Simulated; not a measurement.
## SiO2 with carbon replacing Si — gradients around a point defect

Defect: carbon replacing Si, neutral cell, 24 atoms; a supercell of SiO2 (cristobalite type, P4_12_12) built from an entry of the Crystallography Open Database (COD), with the ions relaxed around the defect (PBE).

```xyz
24
Lattice="0.0000 4.9820 6.9630 4.9820 0.0000 6.9630 4.9820 4.9820 0.0000" Properties=species:S:1:pos:R:3 pbc="T T T"
C     1.4479    1.4479    0.0000
Si    6.4309    6.4309    6.9630
Si    6.0305    3.7344    8.5889
Si    6.0253    9.1230    8.6614
Si    3.5486    3.5210    3.4799
Si    8.5030    8.5306   10.4461
Si    4.1410    1.0433    5.2646
Si    3.7344    6.0305    5.3371
O     1.0966    0.6965    1.1099
O     6.2443    5.2821    8.1080
O     2.0593    3.3770    2.8452
O     7.0515    9.0269    9.9150
O     3.5383    4.5236    4.7607
O     9.0096    9.4988   11.6434
O     7.9373    6.3074    6.3400
O     2.8076    6.2315    6.6876
O     4.0449    2.0695    4.0110
O     8.3590    7.0413   11.0808
O     4.5168    4.0276    2.2826
O     4.5236    3.5383    9.1653
O     6.2315    2.8076    7.2384
O     6.3074    7.9373    7.5860
O     5.2821    6.2443    5.8180
O     5.6785    6.0786   12.8161
```

Atom numbers follow the list; atoms alike are taken as one site, whose name carries the number of the first.

The defect sits at fractional position (0.0000, 0.0000, 0.2906).

Method: Kohn–Sham DFT, r2SCAN, plane waves and PAW, scalar-relativistic, 500 eV cutoff, Γ-centred 3×3×3 k-points, Fermi–Dirac smearing 0.01 eV.

C_Q = eQV_zz/h, which is 24.18 MHz for Q = 1 b and V_zz = 10²¹ V/m²; η = (V_xx − V_yy)/V_zz.

Moments used: Q(17O) = -25.58 mb. A dash for C_Q marks nuclei without such a moment.

The last gradient column comes from a run on the pure host: its own cell of 12 atoms at the same lattice, r2SCAN, 6×6×4 k-points, ions relaxed with PBE. Small differences can come from the two k-meshes. The host run has forces up to 0.3 eV/Å, so its positions are off equilibrium and its gradients hang on them. Its pressure is -4 GPa.

Q: What gradients do the nuclei at and around the defect feel?

A: The run is not spin-polarised.

```json
{"site": "C", "atoms alike": "1", "distance (Å)": "0.00", "V_zz (10²¹ V/m²)": "0.18", "η": "0.18", "C_Q (MHz)": "–", "V_zz (η) in the pure host": "Si -0.38 (0.69)"}
{"site": "O9", "atoms alike": "2", "distance (Å)": "1.39", "V_zz (10²¹ V/m²)": "17.49", "η": "0.30", "C_Q (MHz)": "-10.8", "V_zz (η) in the pure host": "9.38 (0.18)"}
{"site": "O16", "atoms alike": "2", "distance (Å)": "1.40", "V_zz (10²¹ V/m²)": "17.27", "η": "0.27", "C_Q (MHz)": "-10.7", "V_zz (η) in the pure host": "9.38 (0.18)"}
{"site": "Si3", "atoms alike": "2", "distance (Å)": "2.83", "V_zz (10²¹ V/m²)": "0.52", "η": "0.61", "C_Q (MHz)": "–", "V_zz (η) in the pure host": "-0.38 (0.69)"}
{"site": "Si4", "atoms alike": "2", "distance (Å)": "2.88", "V_zz (10²¹ V/m²)": "-0.54", "η": "0.86", "C_Q (MHz)": "–", "V_zz (η) in the pure host": "-0.38 (0.69)"}
{"site": "O11", "atoms alike": "2", "distance (Å)": "3.49", "V_zz (10²¹ V/m²)": "9.78", "η": "0.09", "C_Q (MHz)": "-6.05", "V_zz (η) in the pure host": "9.38 (0.18)"}
{"site": "O10", "atoms alike": "2", "distance (Å)": "4.01", "V_zz (10²¹ V/m²)": "10.50", "η": "0.14", "C_Q (MHz)": "-6.50", "V_zz (η) in the pure host": "9.38 (0.18)"}
{"site": "Si2", "atoms alike": "1", "distance (Å)": "4.98", "V_zz (10²¹ V/m²)": "0.88", "η": "0.25", "C_Q (MHz)": "–", "V_zz (η) in the pure host": "-0.38 (0.69)"}
```

The nearest sites are listed, then the nearest (where missing) and the farthest of each element: 8 of 13 sites, with |V_zz| up to 10.81 on the others.

Against the pure host, among the host's own atoms, the gradient tensor moves most on O16 at 1.40 Å, by 9.22 along its most changed direction (V_zz from 9.38 to 17.27); on Si2, the farthest listed (4.98 Å), it moves by 1.16. On Si3 and Si4 the largest value lies along another axis than in the host, so the two V_zz can't be compared directly.

The impurity has 4 O at 1.39–1.40 Å.

The defect repeats with the cell of 24 atoms, so it feels its images. Si2 lies about as near to a second image as to the first, so V_zz and η there (zeros too) aren't those beside a lone defect. The relaxation keeps the site symmetry 2 of the start, so the impurity can move only along its axis; a start off the site could end lower. The cell keeps the host's lattice, and with the defect in it the r2SCAN pressure is -6 GPa. Where η is near 1 the sign of V_zz means little. At these positions the forces reach 0.3 eV/Å with r2SCAN.

Time and hardware: of two timed runs behind this (inputs of 12 to 24 atoms), the shorter took 56 s of wall time and the longer 2.2 min, on one thread of Arm Neoverse V1 or Arm Neoverse V2. Launch command: `dft run input.yaml --threads 1 --pin off --max-ram 3072MiB --backend cpu --events-out ev --progress --plain --runs-dir out`. The machines were shared, so the times are rough. The program was a development build.
